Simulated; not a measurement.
BN: computed property card

BN in space group P6_3mc (No. 186; Pearson symbol hP12), a = 2.5056 Å, b = 2.5056 Å, c = 19.8002 Å, α = 90.00°, β = 90.00°, γ = 120.00°.

Space group P6_3mc (No. 186); conventional cell a = 2.5056 Å, b = 2.5056 Å, c = 19.8002 Å, α = 90.00°, β = 90.00°, γ = 120.00°.

Method: PBE+D3(BJ) in a plane-wave PAW code. Structure relaxed to zero pressure with the same functional. Other levels are named where they apply.

**Cell and energy**

- Volume per atom = 8.97 Å³
- Density = 2.30 g/cm³
- Formation energy from the elements (no fitted shifts) = -1.25 eV/atom

**Electronic structure**

- Band gap: 4.16 eV (indirect)
- Valence-band maximum: on the K–Γ line, 7 % of the way from K
- Conduction-band minimum: at M (3 equivalent valleys)
- Smallest direct gap on the standard path: 4.53 eV
- Electron effective mass: 0.26, 1.1, 2.7 mₑ (principal values)

**Mechanics**

* **Bulk modulus (Birch–Murnaghan fit)**: 27.9 GPa
* **Pressure derivative B′**: 11.1

The start of the workflow was typed in or built on a structure type. Its sites differ from those of the usual phase in this space group: another stacking or structure type. The PBE+D3(BJ) relaxation kept the symmetry of its start; its stability against distortions is not shown here. The references are the lowest solids computed at this level, not always the standard phases (solids in place of the gases).

Potentials: the earlier of the program's two PAW sets.
